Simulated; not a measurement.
Q: Each is relaxed and computed with an electronic-structure code at the PBE level (PAW). Which is the only metal?
A. InP, zinc blende
B. InSb, P3_121 (In on 3a, Sb on 3b)
C. ZnIn2O4, I-4 (In on 2b, In on 2d, Zn on 2a, O on 8g)
D. AlZnInO4, R3m (Pearson symbol hR7)

A: B, InSb, P3_121 (In on 3a, Sb on 3b). InSb: metal; ZnIn2O4: gap 0.88 eV (direct); AlZnInO4: gap 1.77 eV; InP: gap 0.44 eV (direct). Constructed cells (a structure type filled with these elements, in neither database checked): ZnIn2O4, I-4 (In on 2b, In on 2d, Zn on 2a, O on 8g); AlZnInO4, R3m (Pearson symbol hR7). Typed or built starts, not in the databases checked: InSb, P3_121 (In on 3a, Sb on 3b). Not the usual ambient phase: InSb, P3_121 (In on 3a, Sb on 3b). All cells were relaxed under the symmetry of their starts (and spin orders); stability against distortions was not tested throughout. Spin–orbit coupling is left out wherever it is not named.

Potentials: the earlier of the program's two PAW sets.
